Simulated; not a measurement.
CaMg (P4/mmm), two-dimensional strain map

Theory: DFT PBE, scalar-relativistic, plane waves, PAW. The runs took a 420 eV cutoff, a Γ-centred 12×12×12 mesh and Gaussian smearing (0.15 eV). No spin polarisation. Energies are free energies at this smearing, counted from the undisturbed cell; pressure is positive in compression.

The undisturbed cell (as given, not relaxed at this level; it stands at -0.1 GPa, and it needn't be the usual structure):

```
Ca Mg
1.0
     4.02737    0.00000    0.00000
     0.00000    4.02737    0.00000
     0.00000    0.00000    3.86162
Ca Mg
1 1
Direct
  0.00000 0.00000 0.50000
  0.50000 0.50000 0.00000
```

The cell is strained by p along both x and y and by q along z, fractional coordinates fixed. Points are written (p, q).

Energy above the undisturbed cell in meV/atom (a dash: not computed):

```csv
p \ q,-0.080,-0.040,0.000,0.080
-0.080,?,114.1,71.7,25.2
0.000,?,–,0.0,14.6
0.080,57.5,–,66.0,117.0
```

Problem. Fill in the withheld energies.

Solution. (-0.080, -0.080): 171.8; (0.000, -0.080): 31.6.

Cost: 10 of the runs behind this (PBE single point; inputs of 2 atoms) took 6.8 to 9.1 s of wall time each (median 8.2 s), on one thread (processor not recorded). The program was a development build.
